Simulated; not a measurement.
Polymorphs of CsCl, each relaxed with r²SCAN in a plane-wave PAW code:

A: rock salt (Fm-3m)
a = 7.0062 Å, b = 7.0062 Å, c = 7.0062 Å, α = 90.00°, β = 90.00°, γ = 90.00°

| atom | site | symmetry | x | y | z |
|---|---|---|---|---|---|
| Cs | 4a | m-3m | 0.0000 | 0.0000 | 0.0000 |
| Cl | 4b | m-3m | 0.5000 | 0.5000 | 0.5000 |

B: CsCl type (Pm-3m)
a = b = c = 4.1402 Å, α = β = γ = 90.00°

```
atom  site  symmetry       x       y       z
----  ----  --------  ------  ------  ------
Cs      1a      m-3m  0.0000  0.0000  0.0000
Cl      1b      m-3m  0.5000  0.5000  0.5000
```

### Question
Order them by energy per atom at 0 K (lowest first) at the level r²SCAN.

### Answer
B (+0 meV/atom), A (+4 meV/atom)

### Question
Give each one's gap.

### Answer
A 5.48 eV; B 5.91 eV.

Not the usual ambient phase: A. All cells were relaxed under the symmetry of their starts (and spin orders); stability against distortions was not tested throughout. Scalar-relativistic: spin–orbit coupling is off unless named, which matters more the heavier the elements.

Energies hold the estimated change up to a 700 eV cutoff; steps of a few meV lie near the error of the meshes.

Potentials: the earlier of the program's two PAW sets.
